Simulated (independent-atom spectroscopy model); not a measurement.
X-ray reflectivity of Au / MoS₂ / SiC

Calculated: specular X-ray reflectivity by Parratt recursion with Névot-Croce roughness and Henke factors; no beam divergence or background; θ is the grazing angle of incidence, not 2θ. Photon energy 17479.3 eV; layers from the top.

| layer | density (g/cm³) | thickness (nm) | roughness of its top (nm) |
| --- | --- | --- | --- |
| Au | 16.5 | 2.53 | 0.18 |
| MoS₂ | 4.81 | 46.8 | 0.84 |
| SiC | 3.21 | substrate | 0.45 |

```
θ (°)  log₁₀ R
 0.06    -0.03
 0.07    -0.03
 0.08    -0.04
 0.09    -0.05
  0.1    -0.06
 0.11    -0.06
 0.12    -0.08
 0.13    -0.09
 0.14    -0.15
 0.15    -0.27
 0.16    -0.48
 0.17    -0.42
 0.18    -0.56
 0.19    -0.62
  0.2    -0.61
 0.21    -0.75
 0.22    -0.79
 0.23    -0.77
 0.24    -0.88
 0.25    -0.96
 0.26    -0.94
 0.27    -0.99
 0.28    -1.11
 0.29    -1.13
  0.3    -1.12
 0.31    -1.21
 0.32    -1.30
 0.33    -1.30
 0.34    -1.32
 0.35    -1.41
 0.36    -1.49
 0.37    -1.48
 0.38    -1.51
 0.39    -1.62
  0.4    -1.68
 0.41    -1.67
 0.42    -1.71
 0.43    -1.82
 0.44    -1.88
 0.45    -1.87
```

The reflectivity stays below one half from 0.16° on. Away from its ends the grid shows 2 minima deeper than 0.02 in log₁₀ R, and log₁₀ R is -1.9 at 0.45°.
